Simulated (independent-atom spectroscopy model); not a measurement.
**Angle-resolved photoemission from 2 nm HfN on Si**

Calculated: angle-resolved photoelectron peak ratio of a uniform film on a substrate, with effective attenuation lengths from TPP-2M inelastic mean free paths (nominal band gaps) corrected for elastic scattering by the single-scattering albedo, Dirac-Hartree-Slater cross sections, magic-angle geometry in the dipole approximation. Angles are from the surface normal. Film HfN (13.29 g/cm³) on Si (2.33 g/cm³), photon energy 9251.7 eV, peaks Hf 3p3/2 (film) and Si 1s (substrate).

Attenuation lengths: 6.60 nm for the film peak in the film, 6.83 nm for the substrate peak in the film and 12.1 nm in the substrate.

The ratio is R = R∞·[1 − exp(−d/(L_f cos θ))]/exp(−d/(L_s cos θ)), with L_f and L_s the first two lengths and R∞ = 2.006 the ratio of the bulk signals, which holds the third.

```tsv
emission angle (°)	film/substrate ratio
0	0.703
10	0.715
20	0.755
30	0.830
40	0.960
45	1.06
50	1.19
55	1.37
```
